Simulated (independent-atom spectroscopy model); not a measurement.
Simulated for a thin foil from relativistic binary-encounter-Bethe cross sections with tabulated yields, Coster-Kronig feeding and branching; no absorption or detector response. Only a fixed set of main lines is modelled (Kα, Kβ; from Sc Lℓ, Lη, Lα, Lβ1-4,6,15, Lγ1-3; from Gd Mα and Mβ, which are rough), and Siegbahn partners within 80 eV are merged at their weighted mean. Lines under 0.5 % are left out. Conditions: 200 keV beam, spectrum up to 20 keV.

**Question.** Every element of the compound shows at least one peak. Which elements are present, and in what ratio?

```tsv
energy (keV)	relative intensity
0.677	100.0
1.041	20.3
2.377	1.1
2.696	30.5
2.834	11.1
2.906	2.6
3.001	2.0
3.144	0.76
3.313	57.0
3.590	6.6
```

In this model the signal per atom, relative to the largest, is 0.546 for the peak at 0.677, 0.665 for the peak at 1.041, 1.00 for the peak at 2.696, 0.934 for the peak at 3.313.

**Answer.** K₂NaRhF₆. Assignments: 0.677 F Kα1,2, 1.041 Na Kα1,2, 2.377 Rh Lℓ, 2.696 Rh Lα1,2, 2.834 Rh Lβ1, 2.906 Rh Lβ3,4, 3.001 Rh Lβ2,15, 3.144 Rh Lγ1, 3.313 K Kα1,2, 3.590 K Kβ1,3. Intensity over signal per atom gives F 100.0/0.546 ≈ 180, Na 20.3/0.665 ≈ 31, Rh 30.5/1.00 ≈ 31, K 57.0/0.934 ≈ 61, in the ratio 6 : 1 : 1 : 2.
